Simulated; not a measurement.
A short materials screen. In a layered crystal C₃₃ measures how stiffly the sheets hold together, C₄₄ how easily they slide, and C₁₁/C₃₃ how unlike sound travels along and across them.

The yardstick is MoS2 (P6₃/mmc). Hexagonal and trigonal crystals, c along the stacking.

Levels of theory: C₁₁, C₃₃, C₄₄: r²SCAN with a dispersion term, elastic tensor; density: r²SCAN, relaxed cell. The D4 dispersion term is added in values of the rows TiTe2, Bi2Te3, GeSb2Te4, MoS2 (R3m), MoS2 (P6₃/mmc), MoTe2, WSe2.

Runs started from generated or typed cells of the structure named: TiTe2; Bi2Te3; GeSb2Te4; MoS2 (R3m); MoS2 (P6₃/mmc); MoTe2. Spin–orbit coupling is left out unless named.

```tsv
crystal	C₁₁ (GPa)	C₃₃ (GPa)	C₄₄ (GPa)	density (g/cm³)
TiTe2 (CdI2 type)	81.5	30.1	14.0	6.08
Bi2Te3 (R-3m)	68.1	28.9	17.5	7.53
GeSb2Te4 (R-3m)	82.3	35.6	20.0	6.29
MoS2 (R3m)	231	40.1	14.1	4.89
MoS2 (P6₃/mmc), reference	230	44.1	14.0	4.88
MoTe2 (P6₃/mmc)	126	38.4	16.2	7.51
WSe2 (P6₃/mmc)	200	43.2	14.3	9.09
```

The figures follow from the printed values by these rules: anisotropy = C₁₁/C₃₃; longitudinal speed in the plane = √(C₁₁/ρ); longitudinal speed along c = √(C₃₃/ρ); transverse speed along c = √(C₄₄/ρ).

**Question.** Work out anisotropy, in-plane speed, cross-plane speed and shear speed along c for MoTe2.

**Answer.** 
1. anisotropy: 126/38.4 = 3.3
2. in-plane speed: √(126/7.51) = 4.1 km/s
3. cross-plane speed: √(38.4/7.51) = 2.3 km/s
4. shear speed along c: √(16.2/7.51) = 1.47 km/s

**Question.** Rank all rows by anisotropy, highest first.

**Answer.** The same steps for every row:

| crystal | C₁₁/C₃₃ | in-plane speed (km/s) | cross-plane speed (km/s) | shear speed along c (km/s) |
|---|---|---|---|---|
| TiTe2 (CdI2 type) | 2.7 | 3.7 | 2.2 | 1.52 |
| Bi2Te3 (R-3m) | 2.4 | 3.0 | 2.0 | 1.52 |
| GeSb2Te4 (R-3m) | 2.3 | 3.6 | 2.4 | 1.78 |
| MoS2 (R3m) | 5.8 | 6.9 | 2.9 | 1.70 |
| MoS2 (P6₃/mmc), reference | 5.2 | 6.9 | 3.0 | 1.69 |
| MoTe2 (P6₃/mmc) | 3.3 | 4.1 | 2.3 | 1.47 |
| WSe2 (P6₃/mmc) | 4.6 | 4.7 | 2.2 | 1.25 |

In order of anisotropy, highest first: MoS2 (R3m) (5.8 ± 0.71) ≈ MoS2 (P6₃/mmc) (5.2 ± 0.64) ≈ WSe2 (4.6 ± 0.56), MoTe2 (3.3 ± 0.40), TiTe2 (2.7 ± 0.33) ≈ Bi2Te3 (2.4 ± 0.29) ≈ GeSb2Te4 (2.3 ± 0.28). The ± follows from allowances picked for this note (C₁₁ 5 %, C₃₃ 5 %, 10 % for the model), carried to first order and added in quadrature; ≈ joins neighbours closer than their two ± added in quadrature.

**Question.** How does C₄₄ vary with C₃₃ across these crystals?

**Answer.** The usual expectation is that C₄₄ rises with C₃₃ (both come from the same contacts between layers). These rows don't bear that out, but they show no clear opposite trend either: the rank correlation is −0.45 over only 7 rows, and −0.23 without Bi2Te3.

C₃₃ and C₄₄ depend strongly on the dispersion correction. Where several phases of a formula are at hand, those over 0.1 eV/atom above the lowest were not drawn (by r²SCAN where it compared them, else by the largest value; a layered or molecular lowest phase counts only with a dispersion term); other phases could lie lower still. Rows are perfect crystals in the structures named, stable or not; films, defects and interfaces will differ. The rows are a sample and no shortlist: familiar crystals first, some related and some not, whatever their agreement with measurement; tables with many equal figures were not kept. Limits of the draw: C₄₄ over 0.3 GPa; no unfamiliar magnets, and cubic perovskites only if shown or known to be stable. As a rule kept out of such tables: 4f compounds, open-shell compounds run without a Hubbard term, cells found unstable in the tests at hand, cells close to a higher symmetry, and runs set to a pressure or over 12 % in volume from the crystal's fullest run.
